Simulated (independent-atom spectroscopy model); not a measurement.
Simulated ion backscattering from a thin film (Rutherford cross sections with L'Ecuyer screening, mean atomic weights, no energy loss or resonances); ideal resolution, and atoms about as light as the ion give no peak. Conditions: 3 MeV ⁷Li ions, scattering angle 150°.

Q: Which composition gives this spectrum?

```
energy (keV)  relative intensity
        1110                11.1
        2602               100.0
```

In this model the signal per atom, relative to the largest, is 0.0278 for the peak at 1110, 1.00 for the peak at 2602.

A. Al₄W
B. Al₂W
C. Al₅W
D. Al₁₂W

A: A. Assignments: 1110 Al, 2602 W. Intensity over signal per atom gives Al 11.1/0.0278 ≈ 400, W 100.0/1.00 ≈ 100, in the ratio 4 : 1.
